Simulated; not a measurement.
CdWO4:
```yaml
crystal:
  lattice:
    - [5.03552, 0.00000, 0.00000]
    - [0.00000, 5.89611, 0.00000]
    - [-0.10809, 0.00000, 5.06783]
  atoms:
    - { symbol: Cd, position: [0.50000, 0.69259, 0.75000] }
    - { symbol: Cd, position: [0.50000, 0.30741, 0.25000] }
    - { symbol: W, position: [0.00000, 0.17818, 0.75000] }
    - { symbol: W, position: [0.00000, 0.82182, 0.25000] }
    - { symbol: O, position: [0.79844, 0.09592, 0.05017] }
    - { symbol: O, position: [0.20156, 0.90408, 0.94983] }
    - { symbol: O, position: [0.20156, 0.09592, 0.44983] }
    - { symbol: O, position: [0.79844, 0.90408, 0.55017] }
    - { symbol: O, position: [0.75824, 0.36957, 0.61507] }
    - { symbol: O, position: [0.24176, 0.63043, 0.38493] }
    - { symbol: O, position: [0.24176, 0.36957, 0.88493] }
    - { symbol: O, position: [0.75824, 0.63043, 0.11507] }
```

Relaxed with r²SCAN.

Task: Give charges and volumes of the independent atoms from Bader basins, DFT-r²SCAN with PAW potentials.

Result: 

```csv
atom,Bader charge (e),Bader volume (Å³)
Cd1,+1.44,13.9
W3,+3.11,9.0
O5,-1.19,12.8
O9,-1.08,13.4
```

Space group P2/c. The first step of the workflow began from a Materials Project structure, measured or hypothetical; the Crystallography Open Database files this formula in space group No. 13, but the cells were not matched. Its standing as an ambient phase is unchecked. Symmetry was held in the r²SCAN relaxation; whether a distortion lowers the energy is not shown. The run is not spin-polarised. No Hubbard U is applied. Scalar-relativistic: spin–orbit coupling is off unless named, which matters more the heavier the elements.

Potentials: the later of the program's two PAW sets.
